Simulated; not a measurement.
From formation energies to a reaction energy: InGa3P4

Level of theory: DFT PBE, scalar-relativistic, plane waves, PAW. Settings: cutoff 420 eV, Γ-centred meshes spaced at most about 0.3 Å⁻¹, and about 0.25 Å⁻¹ or finer for metals (2π included), Gaussian smearing. No spin polarisation.

The zero of energy is the elements' standard structures at the same level; no fitted shifts are applied. The references include black phosphorus.

Temperature and zero-point effects are left out. The reference form of P is held partly by dispersion forces, which this level lacks.

A trial structure of InGa3P4 (reached from: In and Ga ordered on rock salt sites; relaxed: space group P4/mmm (No. 123), a = 3.730 Å, c = 10.524 Å) has a formation energy of 0.010 eV/atom. At its composition the lowest mixture among the elements and 7 reference phases computed alike (others may be missing) consists of these:

```tsv
phase	source	ΔE_f (eV/atom)
GaP (F-43m)	Materials Project	-0.432
InP (F-43m)	Materials Project	-0.245
```

Problem. Write the balanced decomposition and find its energy per atom, per formula unit and per mole of formula units.

Solution. Balancing In, Ga and P gives InGa3P4 → 3 GaP + InP. The left side holds 8 atoms, and the products take 6/8 (GaP) and 2/8 (InP) of them. The mixture therefore lies at 6/8 × (-0.432) + 2/8 × (-0.245) = -0.385 eV/atom. The reaction energy is -0.385 − (0.010) = -0.395 eV/atom. Times 8 atoms that is -3.160 eV per InGa3P4, and times 96.485 it is -305 kJ per mole of InGa3P4. Decomposition is downhill, so the trial structure is unstable against this mixture.
